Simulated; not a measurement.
A starting guess for CaF2:

```yaml
crystal:
  lattice:
    - [5.29867, 0.00000, 0.00000]
    - [0.00000, 5.29867, 0.00000]
    - [0.00000, 0.00000, 3.41237]
  atoms:
    - { symbol: Ca, position: [0.00000, 0.00000, 0.00000] }
    - { symbol: Ca, position: [0.50000, 0.50000, 0.50000] }
    - { symbol: F, position: [0.30496, 0.30496, 0.00000] }
    - { symbol: F, position: [0.80496, 0.19504, 0.50000] }
    - { symbol: F, position: [0.19504, 0.80496, 0.50000] }
    - { symbol: F, position: [0.69504, 0.69504, 0.00000] }
```

Question: What pressure and largest force component does plane-wave PAW PBE find here?

Answer: 2.5 GPa and 0.07 eV/Å.

Question: Cell and atoms are relaxed under the start's symmetry. What changes?

Answer: The volume grows by 2.6 % and the energy changes by -13 meV/atom; space group P4_2/mnm. Structure at the end of this first relaxation, on a coarse k-mesh:
```yaml
crystal:
  lattice:
    - [5.23824, 0.00000, 0.00000]
    - [0.00000, 5.23824, 0.00000]
    - [0.00000, 0.00000, 3.58377]
  atoms:
    - { symbol: Ca, position: [0.00000, 0.00000, 0.00000] }
    - { symbol: Ca, position: [0.50000, 0.50000, 0.50000] }
    - { symbol: F, position: [0.30716, 0.30716, 0.00000] }
    - { symbol: F, position: [0.80716, 0.19284, 0.50000] }
    - { symbol: F, position: [0.19284, 0.80716, 0.50000] }
    - { symbol: F, position: [0.69284, 0.69284, 0.00000] }
```

The cell is a constructed one: a structure type filled with these elements; neither database checked (COD, Materials Project) lists it. It is not the phase usual at ambient conditions (space group No. 225). Symmetry was held in the PBE relaxation; its stability against distortions is not shown here.

Potentials: the later of the program's two PAW sets.
